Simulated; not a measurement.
Task: Each is relaxed and computed with r²SCAN (plane waves, PAW). Which is the only one with a gap?
A. HfC, CsCl type
B. MgCoGe, P4/nmm (Mg on 2c, Co on 2a, Ge on 2c)
C. MgO, CsCl type
D. SiGe, CsCl type

Result: C, MgO, CsCl type. MgO: gap 3.49 eV (indirect); MgCoGe: metal; SiGe: metal; HfC: metal. Constructed cells (a structure type filled with these elements, in neither database checked): SiGe, CsCl type; HfC, CsCl type. Not the usual ambient phase: MgO, CsCl type; HfC, CsCl type. Standing as an ambient phase not checked: MgCoGe, P4/nmm (Mg on 2c, Co on 2a, Ge on 2c). Unstable at this level: MgO, CsCl type; SiGe, CsCl type; HfC, CsCl type. All cells were relaxed under the symmetry of their starts (and spin orders); stability against distortions was not tested throughout. Rows with no word on spin ran without spin polarisation. Spin–orbit coupling is left out wherever it is not named.

Potentials: the earlier of the program's two PAW sets. The files were generated under PBE; for other functionals the program regenerates the frozen cores, and for LDA and PBEsol the local potential too.
